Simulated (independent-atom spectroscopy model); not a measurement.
Calculated thin-foil intensities (RBEB ionisation, xraylib yields and rates) for an ideal detector. Only a fixed set of main lines is modelled (Kα, Kβ; from Sc Lℓ, Lη, Lα, Lβ1-4,6,15, Lγ1-3; from Gd Mα and Mβ, which are rough), and Siegbahn partners within 80 eV are merged at their weighted mean. Lines under 0.5 % are left out. Conditions: 120 keV beam, spectrum up to 40 keV.

Problem. Which composition gives this spectrum?

| energy (keV) | relative intensity |
| --- | --- |
| 0.811 | 4.8 |
| 0.831 | 1.1 |
| 0.930 | 77.4 |
| 0.949 | 19.9 |
| 1.023 | 3.9 |
| 1.645 | 100.0 |
| 1.699 | 29.6 |
| 1.740 | 32.9 |
| 1.836 | 0.91 |
| 6.960 | 2.3 |
| 7.893 | 50.3 |
| 8.041 | 67.0 |
| 8.139 | 0.56 |
| 8.905 | 4.0 |
| 8.905 | 9.0 |
| 9.023 | 0.54 |
| 9.023 | 21.3 |
| 9.163 | 5.2 |
| 9.346 | 8.7 |
| 10.516 | 3.9 |
| 10.866 | 2.3 |

In this model the signal per atom, relative to the largest, is 0.580 for the peak at 0.930, 1.00 for the peak at 1.645, 0.494 for the peak at 1.740.

A. HfSi₂Cu
B. Hf₃Si₂Cu₄
C. Hf₃Si₄Cu₄
D. HfSiCu

Solution. B. Assignments: 0.811 Cu Lℓ, 0.831 Cu Lη, 0.930 Cu Lα1,2, 0.949 Cu Lβ1, 1.023 Cu Lβ3,4, 1.645 Hf Mα1,2, 1.699 Hf Mβ, 1.740 Si Kα1,2, 1.836 Si Kβ1,3, 6.960 Hf Lℓ, 7.893 Hf Lα1,2, 8.041 Cu Kα1,2, 8.139 Hf Lη, 8.905 Hf Lβ4, 8.905 Cu Kβ1,3, 9.023 Hf Lβ6, 9.023 Hf Lβ1, 9.163 Hf Lβ3, 9.346 Hf Lβ2,15, 10.516 Hf Lγ1, 10.866 Hf Lγ2,3. Intensity over signal per atom gives Cu 77.4/0.580 ≈ 130, Hf 100.0/1.00 ≈ 100, Si 32.9/0.494 ≈ 67, in the ratio 4 : 3 : 2.
